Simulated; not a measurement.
PdPt3:
```
PdPt3
1.0
   -1.96806     1.96806     3.92082
    1.96806    -1.96806     3.92082
    1.96806     1.96806    -3.92082
Pd Pt
1 3
Direct
  0.00000   0.00000   0.00000
  0.75000   0.25000   0.50000
  0.25000   0.75000   0.50000
  0.50000   0.50000   0.00000
```
The run started spin-polarised and ended ferromagnetic.

Relaxed with r²SCAN. Special points in fractions of this cell's reciprocal vectors: Γ (0.000, 0.000, 0.000); X (0.000, 0.000, 0.500); P (0.250, 0.250, 0.250); N (0.000, 0.500, 0.000); M (0.500, 0.500, -0.500); S (0.313, 0.687, -0.313); S0 (-0.313, 0.313, 0.313); R (-0.126, 0.126, 0.500); G (0.500, 0.500, -0.126).

**Question.** List the band energies nearest the Fermi level at these points for DFT-r²SCAN with PAW potentials.

**Answer.** In eV from the Fermi level; about four levels below and three above (degenerate sets whole), none deeper than 8.9 eV; points with the same levels are listed once.

| k | below | above |
|---|---|---|
| Γ ↑ | -1.77 -1.71 -0.22 0.00 | 0.21 0.21 0.44 |
| X ↑ | -0.32 -0.24 -0.13 -0.09 | 0.09 0.27 1.68 |
| P ↑ | -0.86 -0.86 -0.84 -0.66 | 1.17 1.65 1.74 1.74 |
| N ↑ | -1.96 -0.77 -0.51 -0.25 | 0.03 4.58 4.68 |
| M ↑ | -0.94 -0.32 -0.10 -0.01 | 0.23 0.23 0.43 |
| S ↑ | -1.62 -1.41 -1.40 -0.73 | 0.23 0.74 1.00 |
| R ↑ | -1.48 -1.35 -0.31 -0.22 | 0.25 0.34 1.87 |
| Γ ↓ | -1.78 -1.77 -1.53 -1.49 | 0.03 0.41 0.64 0.64 |
| X ↓ | -2.43 -2.31 -1.51 -1.40 | 0.02 0.04 0.11 |
| P ↓ | -0.51 -0.51 -0.51 -0.29 | 1.39 1.84 1.96 1.96 |
| N ↓ | -1.78 -1.72 -0.42 -0.05 | 0.01 0.38 4.80 |
| M ↓ | -1.81 -1.81 -0.89 -0.71 -0.09 | 0.17 0.40 0.68 0.68 |
| S ↓ | -1.41 -1.04 -1.03 -0.49 | 0.68 1.05 1.28 |
| R ↓ | -1.70 -1.63 -1.10 -0.97 | 0.05 0.14 0.51 |

Space group I4/mmm. The first step of the workflow began from a Materials Project structure, measured or hypothetical; the Crystallography Open Database copy checked does not list it. With Pd and Pt taken as one species the cell has the higher symmetry Fm-3m, so it may be an ordered model of a mixed-site phase. Its standing as an ambient phase is unchecked. The r²SCAN relaxation kept the symmetry of its start; whether a distortion lowers the energy is not shown. The final state is ferromagnetic, the only order run, not a proven ground state. Other orbital occupations within this spin state were not tried. Spin–orbit coupling is left out wherever it is not named.

Potentials: the later of the program's two PAW sets.
